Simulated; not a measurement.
HfTe2:
```cif
data_HfTe2
_chemical_formula_sum 'Hf1 Te2'
_space_group_name_H-M_alt 'P 1'
_space_group_IT_number 1
_cell_length_a 3.83701
_cell_length_b 3.83701
_cell_length_c 6.50495
_cell_angle_alpha 90.000
_cell_angle_beta 90.000
_cell_angle_gamma 120.000
loop_
_space_group_symop_operation_xyz
  'x, y, z'
loop_
_atom_site_label
_atom_site_type_symbol
_atom_site_fract_x
_atom_site_fract_y
_atom_site_fract_z
_atom_site_occupancy
Hf1 Hf 0.00000 0.00000 0.00000 1
Te1 Te 0.33333 0.66667 0.27252 1
Te2 Te 0.66667 0.33333 0.72748 1
```

Relaxed with LDA.

### Question
Decompose the optical modes at the zone centre into irreducible representations, and say which are infrared and Raman allowed.

### Answer
Point group -3m: Γ_opt = A1g + A2u + Eg + Eu. Infrared: A2u, Eu. Raman: A1g, Eg.

### Question
Assign frequencies (DFPT, plane-wave PAW LDA).

### Answer
Eg 106, Eu 111, A1g 151, A2u 186 cm⁻¹.

Space group P-3m1 (CdI2 type). The workflow started from a Materials Project entry (that database holds measured and hypothetical structures alike); the Crystallography Open Database copy checked does not list it. Its standing as an ambient phase is unchecked. The LDA relaxation kept the symmetry of its start; of distortions, only those at the zone centre were tested. The run is not spin-polarised. A crystal of weakly bound layers computed without a dispersion correction: the cell and the soft elastic constants depend strongly on that. As this level gives no gap, phonon frequencies hold no LO–TO term and depend on the k-mesh and smearing (Fermi–Dirac, 0.1 eV here). Spin–orbit coupling is left out wherever it is not named.

Potentials: the later of the program's two PAW sets.
